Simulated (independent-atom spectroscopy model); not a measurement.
Simulated: specular X-ray reflectivity by Parratt recursion with Névot-Croce roughness and Henke factors; no beam divergence or background; θ is the grazing angle of incidence, not 2θ. Photon energy 6930.3 eV (λ = 1.7890 Å).

Question: A film of Si₃N₄ lies on GaN (density 6.15 g/cm³, roughness 0.15 nm). What thickness, density and surface roughness give this curve?

| θ (°) | log₁₀ R |
| --- | --- |
| 0.07 | 0.00 |
| 0.09 | -0.01 |
| 0.11 | -0.01 |
| 0.13 | -0.01 |
| 0.15 | -0.01 |
| 0.17 | -0.01 |
| 0.19 | -0.02 |
| 0.21 | -0.02 |
| 0.23 | -0.02 |
| 0.25 | -0.03 |
| 0.27 | -0.05 |
| 0.29 | -0.24 |
| 0.31 | -0.17 |
| 0.33 | -0.67 |
| 0.35 | -0.18 |
| 0.37 | -0.34 |
| 0.39 | -0.37 |
| 0.41 | -0.65 |
| 0.43 | -1.47 |
| 0.45 | -1.54 |
| 0.47 | -1.19 |
| 0.49 | -1.46 |
| 0.51 | -2.68 |
| 0.53 | -1.94 |
| 0.55 | -1.62 |
| 0.57 | -1.88 |
| 0.59 | -3.06 |
| 0.61 | -2.39 |
| 0.63 | -1.98 |
| 0.65 | -2.12 |
| 0.67 | -2.95 |
| 0.69 | -2.99 |
| 0.71 | -2.33 |
| 0.73 | -2.32 |
| 0.75 | -2.82 |
| 0.77 | -3.89 |
| 0.79 | -2.73 |
| 0.81 | -2.53 |
| 0.83 | -2.78 |
| 0.85 | -3.78 |

Answer: The curve was made with thickness 54 nm, density 2.82 g/cm³ and roughness 0.89 nm. In a fit the fringe spacing fixes the thickness, the fringe contrast the density (the film is lighter than the substrate, whose critical angle can dominate), and the decay at high angle the roughness. Three successive clear minima on this grid, from 0.59° to 0.77°, give λ/(2Δsin θ) ≈ 57 nm without a refraction correction.
